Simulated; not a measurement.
# Computed properties of KIO3

KIO₃:
```
CELL_PARAMETERS angstrom
      3.14863     1.81786     2.77309
     -3.14863     1.81786     2.77309
      0.00000    -3.63572     2.77309
ATOMIC_POSITIONS crystal
  K  0.99078 0.99078 0.99078
  I  0.50477 0.50477 0.50477
  O  0.55304 0.55304 0.10347
  O  0.10347 0.55304 0.55304
  O  0.55304 0.10347 0.55304
```

Space group R3m (No. 160); conventional cell a = 6.297 Å, b = 6.297 Å, c = 8.319 Å, α = 90.00°, β = 90.00°, γ = 120.00°.

Method: PBE in a plane-wave PAW code. Structure relaxed to zero pressure with the same functional. Other levels are named where they apply.

**Cell and energy**

```
Property                                                      Result
-----------------------------------------------------  -------------
Volume per atom                                             19.05 Å³
Density                                                   3.73 g/cm³
Formation energy from the elements (no fitted shifts)  -0.90 eV/atom
```

**Electronic structure**

```
Quantity                                                  Value
-----------------------  --------------------------------------
Band gap                                       2.60 eV (direct)
Valence-band maximum                                       at T
Conduction-band minimum                                    at T
Hole effective mass      0.58, 0.68, 0.68 mₑ (principal values)
```

**Mechanics**

```
Property                              Result
----------------------------------  --------
Bulk modulus (Birch–Murnaghan fit)  16.5 GPa
Pressure derivative B′                   7.8
```

The workflow started from a Materials Project entry (that database holds measured and hypothetical structures alike); the Crystallography Open Database files this formula in space group No. 160, but the cells were not matched. Whether it is the stable phase at ambient conditions was not checked. The PBE relaxation kept the symmetry of its start; whether a distortion lowers the energy is not shown. The references are the lowest solids computed at this level, not always the standard phases (solids in place of the gases). Scalar-relativistic: spin–orbit coupling is off unless named, which matters more the heavier the elements.

Potentials: the later of the program's two PAW sets.
